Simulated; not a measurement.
A starting guess for Ca:

```xyz
1
Lattice="0.0000 2.7900 2.7900 2.7900 0.0000 2.7900 2.7900 2.7900 0.0000" Properties=species:S:1:pos:R:3 pbc="T T T"
Ca     0.0000     0.0000     0.0000
```

Q: What pressure does the unnamed program at the PBE+D3(BJ) level (PAW) find here?

A: -1.3 GPa.

Q: Cell and atoms are relaxed under the start's symmetry. What changes?

A: The volume shrinks by 7.6 % and the energy changes by -14 meV/atom; space group Fm-3m. Structure at the end of this first relaxation, on a coarse k-mesh:
```xyz
1
Lattice="0.0000 2.7179 2.7179 2.7179 0.0000 2.7179 2.7179 2.7179 0.0000" Properties=species:S:1:pos:R:3 pbc="T T T"
Ca     0.0000     0.0000     0.0000
```

The cell was relaxed with PBE+D3(BJ) under the symmetry of its start. The pairwise dispersion correction was not fitted to metals.

Potentials: the earlier of the program's two PAW sets.
